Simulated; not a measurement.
Ti$_{3}$AlC (anti-perovskite, Pm-3m) at seven volumes, PBE in a plane-wave PAW code, scaled uniformly. One row is withheld.

```json
[
 {"V (Å³/atom)": "13.279", "P (GPa)": "17.44"},
 {"V (Å³/atom)": "13.717", "P (GPa)": "?"},
 {"V (Å³/atom)": "14.155", "P (GPa)": "4.96"},
 {"V (Å³/atom)": "14.593", "P (GPa)": "0.00"},
 {"V (Å³/atom)": "15.031", "P (GPa)": "-4.26"},
 {"V (Å³/atom)": "15.468", "P (GPa)": "-7.92"},
 {"V (Å³/atom)": "15.906", "P (GPa)": "-11.07"}
]
```

Fit the shown pressures and predict the withheld one.

P = (3/2)B₀(x^(7/2) − x^(5/2))[1 + (3/4)(B′ − 4)(x − 1)] with x = (V₀/V)^(2/3). Least squares on the six rows gives V₀ = 14.593 Å³/atom, B₀ = 153 GPa, B′ = 4.02. At V = 13.717, x = 1.0421 and P = 10.73 GPa. The run itself gave 10.73 GPa.

The first step of the workflow began from a Materials Project structure, measured or hypothetical; the Crystallography Open Database copy checked does not list it. Whether it is the stable phase at ambient conditions was not checked. The PBE relaxation kept the symmetry of its start; of distortions, only those at the zone centre were tested. No spin polarisation was allowed.

Potentials: the later of the program's two PAW sets.
